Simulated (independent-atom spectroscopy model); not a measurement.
Calculated for a thin film: kinematic factor at the mean atomic weight, Rutherford cross section in the laboratory frame with L'Ecuyer screening, area = atoms × cross section. Energy loss, isotope splitting and nuclear resonances are left out, resolution is ideal, and atoms about as light as the ion give no peak. Conditions: 2 MeV ⁴He ions, scattering angle 170°.

Q: Which composition gives this spectrum?

```
energy (keV)  relative intensity
        1722                30.6
        1819               100.0
```

In this model the signal per atom, relative to the largest, is 0.459 for the peak at 1722, 1.00 for the peak at 1819.

A. Er₃Pd₂
B. Er₃Pd₄
C. ErPd₃
D. ErPd

A: A. Assignments: 1722 Pd, 1819 Er. Intensity over signal per atom gives Pd 30.6/0.459 ≈ 67, Er 100.0/1.00 ≈ 100, in the ratio 2 : 3.
